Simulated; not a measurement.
In$_{2}$GaAs$_{3}$:
```xyz
6
Lattice="-2.1034 2.1034 8.9885 2.1034 -2.1034 8.9885 2.1034 2.1034 -8.9885" Properties=species:S:1:pos:R:3 pbc="T T T"
In     0.0000     0.0000     6.0622
In     0.0000     0.0000    11.9147
Ga     0.0000     0.0000     0.0000
As     2.1034     0.0000     4.4942
As     0.0000     2.1034     1.3469
As     0.0000     2.1034     7.6416
```

Relaxed with r²SCAN.

Task: Give charges and volumes of the independent atoms from Bader basins, r²SCAN in a plane-wave PAW code.

Result: 

```json
[
 {"atom": "In1", "Bader charge (e)": "+0.83", "Bader volume (Å³)": "23.2"},
 {"atom": "Ga3", "Bader charge (e)": "+0.77", "Bader volume (Å³)": "17.7"},
 {"atom": "As4", "Bader charge (e)": "-0.85", "Bader volume (Å³)": "32.4"},
 {"atom": "As5", "Bader charge (e)": "-0.79", "Bader volume (Å³)": "31.3"}
]
```

Space group I-4m2. The workflow started from a Materials Project entry (that database holds measured and hypothetical structures alike); the Crystallography Open Database copy checked does not list it. With In and Ga taken as one species the cell has the higher symmetry F-43m, so it may be an ordered model of a mixed-site phase. Its standing as an ambient phase is unchecked. The cell was relaxed with r²SCAN under the symmetry of its start; whether a distortion lowers the energy is not shown.

Potentials: the later of the program's two PAW sets.
